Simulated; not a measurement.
PbO2 (rutile), relaxed with PBE (plane waves, PAW): a = b = 5.082 Å, c = 3.444 Å, α = β = γ = 90.00°.

- ΔH_f (eV/atom): -0.77

Q: The same phase is relaxed and computed with r²SCAN in the same code. What are the cell and these values now?

A: a = b = 4.9872 Å, c = 3.4025 Å, α = β = γ = 90.00°.

ΔH_f (eV/atom): -0.94

All cells were relaxed under the symmetry of their starts (and spin orders); stability against distortions was not tested throughout. Scalar-relativistic: spin–orbit coupling is off unless named, which matters more the heavier the elements.

Potentials: the later of the program's two PAW sets.

The program is a plane-wave DFT code.

Formation energies count from the lowest solids of the elements computed at the same level, not from gases.
